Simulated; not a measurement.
The relaxed structure here is a generated cell of Ti3AlC: the first start was made by placing the elements on the sites of a structure type, and the end was not matched to a known phase here, so it may be hypothetical.

A relaxed structure of Ti₃AlC. All values below come from PBEsol (plane waves to 420 eV, PAW, scalar-relativistic).

```xyz
10
Lattice="2.6214 1.5135 6.6156 -2.6214 1.5135 6.6156 0.0000 -3.0270 6.6156" Properties=species:S:1:pos:R:3 pbc="T T T"
C      0.0000     0.0000     6.7030
C      0.0000     0.0000    13.1438
Ti    -0.8341    -1.5476    12.0946
Ti     1.7574     0.0514    12.0946
Ti    -0.9232     1.4962    12.0946
Ti     0.8341     1.5476     7.7522
Ti    -1.7574    -0.0514     7.7522
Ti     0.9232    -1.4962     7.7522
Al     0.0000     0.0000     3.2626
Al     0.0000     0.0000    16.5842
```

Determine the symmetry and give the standard cell with its independent sites.

Space group R-3, hexagonal axes (No. 148); a = b = 5.243 Å, c = 19.847 Å, α = β = 90.00°, γ = 120.00°

| atom | site | symmetry | x | y | z |
|---|---|---|---|---|---|
| C | 6c | 3. | 0.0000 | 0.0000 | 0.3377 |
| Ti | 18f | 1 | 0.3447 | 0.0075 | 0.0573 |
| Al | 6c | 3. | 0.0000 | 0.0000 | 0.1644 |

Give the shortest distances between elements (the closest pairs, up to four, under 3.6 Å).

C–Ti 2.05 Å; Al–Ti 2.78 Å; Ti–Ti 2.82 Å; Al–Al 3.03 Å.

```yaml
volume_per_atom: 15.75 Å³
band_gap: zero (metallic)
Density of states at the Fermi level: about 0.64 states/eV/atom (0.05 eV Fermi–Dirac broadening, 11×11×11 k-mesh)
```

No spin polarisation in the result.

The run could not lose the symmetry of its start, so the end can be a saddle point.
